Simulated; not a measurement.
PdF2:
```
PdF2
1.0
    3.95139     0.00000     0.00000
    0.00000     3.95139     0.00000
    0.00000     0.00000    26.00000
Pd F
1 2
Cartesian
  0.00000   0.00000  13.00000
  1.97569   0.00000  13.00000
  0.00000   1.97569  13.00000
```
The run is spin-polarised, in the one order tried: ferromagnetic.
Free-standing layer in the xy plane with vacuum along z and no interaction between images.

Relaxed with r²SCAN+D4.

Problem. All from the unnamed program at the r²SCAN+D4 level (PAW), unless another level is named. Give the Bader charges.

Solution. Pd +1.23, F -0.61 e.

Problem. Give the net moment.

Solution. 0.05 μB per atom.

Space group P4/mmm (flat square MX2-type). The layer was typed in or built on a layer type; whether it exists free-standing was not checked. It is flat by the symmetry kept. The r²SCAN+D4 relaxation kept the symmetry of its start; its stability against distortions is not shown here. Magnetic state: ferromagnetic, the only order run, not a proven ground state. The cell computed holds one magnetic atom, so no antiferromagnetic order was within reach. Other orbital occupations within this spin state were not tried. No Hubbard U is applied.

Potentials: the later of the program's two PAW sets.
